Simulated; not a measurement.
EuAsPd in space group P6_3/mmc (No. 194; Eu on 2a, As on 2c, Pd on 2d), DFT-PBE with PAW potentials, all energies at zero smearing, with the estimated change up to a 700 eV cutoff added, with one set of potentials and settings (totals compare only within such a set). Cell of 6 atoms (2 Eu, 2 As, 2 Pd): -41197.251 eV.

| element | reference phase | E (eV/atom) |
|---|---|---|
| Eu | Cmcm, 2 atoms in the cell, spin-polarised | -8766.4964 |
| As | R-3m, 2 atoms in the cell | -4856.1377 |
| Pd | Fm-3m, 1 atoms in the cell | -6972.8544 |

Formation energy per atom, worked out: (-41197.251 − 2×(-8766.4964) − 2×(-4856.1377) − 2×(-6972.8544))/6 = -1.046 eV/atom (-101 kJ per mol of atoms), at 0 K, without zero-point energy or fitted corrections.

The first step of the workflow began from a Materials Project structure, measured or hypothetical; the Crystallography Open Database copy checked does not list it. With As and Pd taken as one species the cell has the higher symmetry P6/mmm, so it may be an ordered model of a mixed-site phase. Its standing as an ambient phase is unchecked. The PBE relaxation kept the symmetry of its start; whether a distortion lowers the energy is not shown. The final state is ferromagnetic, chosen from 4 collinear starts compared on coarse meshes (ties went to the first, and starts can fall back to one state), not a proven ground state. Caveat: open 4f shells can settle in a state that is not the lowest. No Hubbard U is applied. The references are the lowest solids computed at this level, not always the standard phases. Spin–orbit coupling is left out wherever it is not named.

Potentials: the later of the program's two PAW sets.
